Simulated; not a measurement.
Ti2N:
```xyz
6
Lattice="4.9354 0.0000 0.0000 0.0000 4.9354 0.0000 0.0000 0.0000 3.0234" Properties=species:S:1:pos:R:3 pbc="T T T"
Ti     3.9335     1.0019     1.5117
Ti     1.0019     3.9335     1.5117
Ti     1.4658     1.4658     0.0000
Ti     3.4696     3.4696     0.0000
N      2.4677     2.4677     1.5117
N      0.0000     0.0000     0.0000
```

Relaxed with r²SCAN. Special points in fractions of this cell's reciprocal vectors: Γ (0.000, 0.000, 0.000); X (0.000, 0.500, 0.000); M (0.500, 0.500, 0.000); Z (0.000, 0.000, 0.500); R (0.000, 0.500, 0.500); A (0.500, 0.500, 0.500).

List the band energies nearest the Fermi level at these points for r²SCAN (plane waves, PAW).

In eV from the Fermi level; about four levels below and three above (degenerate sets whole), none deeper than 8.9 eV; points with the same levels are listed once.

```
k                    below                above
-  -----------------------  -------------------
Γ  -4.07 -3.64 -1.96 -0.58  0.52 0.61 1.00 1.00
X  -2.19 -2.19 -0.94 -0.94  1.18 1.18 1.30 1.30
M  -1.61 -1.61 -1.03 -1.03  1.04 1.04 1.06 1.06
Z  -1.30 -1.30 -1.26 -1.26  1.80 1.80 2.31 2.31
R  -1.27 -1.27 -0.85 -0.85  1.41 1.41 2.47 2.47
A  -0.90 -0.90 -0.69 -0.69  0.88 0.88 2.25 2.25
```

Space group P4_2/mnm (anti-rutile). The first step of the workflow began from a Materials Project structure, measured or hypothetical; the Crystallography Open Database files this formula in space group No. 136, but the cells were not matched. Its standing as an ambient phase is unchecked. The r²SCAN relaxation kept the symmetry of its start; whether a distortion lowers the energy is not shown. The run is not spin-polarised.

Potentials: the earlier of the program's two PAW sets.
